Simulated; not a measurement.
This run works on a generated trial structure, not on a known crystal.

Input and command of a plane-wave DFT calculation:

```yaml
crystal:
  lattice:
    - [6.40553468, 0.0, 0.0]
    - [0.0, 6.40553468, 0.0]
    - [0.0, 0.0, 4.67531254]
  atoms:
    - { symbol: La, position: [0.0, 0.5, 0.0] }
    - { symbol: La, position: [0.5, 0.0, 0.0] }
    - { symbol: Si, position: [0.26200333, 0.76200333, 0.0] }
    - { symbol: Si, position: [0.73799667, 0.23799667, 0.0] }
    - { symbol: Si, position: [0.76200333, 0.73799667, 0.0] }
    - { symbol: Si, position: [0.23799667, 0.26200333, 0.0] }
    - { symbol: Ir, position: [0.0, 0.0, 0.5] }
    - { symbol: Ir, position: [0.5, 0.5, 0.5] }
    - { symbol: Ir, position: [0.0, 0.0, 0.0] }
    - { symbol: Ir, position: [0.5, 0.5, 0.0] }
basis:
  ecutwfc: 420
kpoints:
  mp_grid: { grid: [3, 3, 4] }
hamiltonian:
  xc: pbe
scf:
  occupations: { method: gaussian, width: 0.2 }
  lower_state_search: "off"
output:
  forces: true
  stress: true
  eigenvalues: true
relax:
  adjacent_minimum: "off"
  f_tol: 0.08
  max_steps: 16
  cell: { stress_tol: 0.8 }
```

```bash
dft run input.yaml --threads 1 --pin off --max-ram 2560MiB --backend cpu --events-out ev --progress --plain --runs-dir out
```

Processor: Intel(R) Xeon(R) Processor @ 2.50GHz (Skylake/Cascade Lake), 1 thread, on a host shared with other jobs.

Task: How long does it run, and how much memory does it take?

Result: About 3.5 min, peak memory 0.61 GiB. 
